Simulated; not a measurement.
Au2Rh:
```xyz
3
Lattice="4.6760 0.0000 0.0000 -2.3380 4.0495 0.0000 0.0000 0.0000 26.0000" Properties=species:S:1:pos:R:3 pbc="T T F"
Au     0.0000     2.6997    13.0000
Au     2.3380     1.3498    13.0000
Rh     0.0000     0.0000    13.0000
```
The run is spin-polarised; directions of the spins, atom by atom: 0 0 ↑.
Free-standing layer in the xy plane with vacuum along z and no interaction between images.

Relaxed with PBE. Special points in fractions of this cell's reciprocal vectors: Γ (0.000, 0.000, 0.000); M (0.500, 0.000, 0.000); K (0.333, 0.333, 0.000).

Task: List the band energies nearest the Fermi level at these points for the unnamed program at the PBE level (PAW).

Result: In eV from the Fermi level; about four levels below and three above (degenerate sets whole), none deeper than 8.9 eV; … stands for higher levels left out; points with the same levels are listed once.

```tsv
k	below	above
Γ ↑	-2.18 -1.47 -0.66 -0.66	1.17 4.98 …
M ↑	-1.24 -1.20 -0.81 -0.13	0.17 2.44 4.68
K ↑	-0.89 -0.89 -0.51 -0.51 -0.51	…
Γ ↓	-1.87 -1.87 -0.29 -0.29	0.16 1.29 5.04
M ↓	-2.09 -1.21 -0.83 -0.38	0.08 0.41 0.61
K ↓	-1.52 -0.86 -0.50 -0.50	0.03 0.03 0.31
```

Space group P6/mmm. The layer was typed in or built on a layer type; whether it exists free-standing was not checked. It is flat by the symmetry kept. Symmetry was held in the PBE relaxation; its stability against distortions is not shown here. Spin order of the final state: ferromagnetic, chosen from 2 collinear starts compared on coarse meshes (ties went to the first, and starts can fall back to one state), not a proven ground state. Other orbital occupations within this spin state were not tried. Spin–orbit coupling is left out wherever it is not named.

Potentials: the later of the program's two PAW sets.
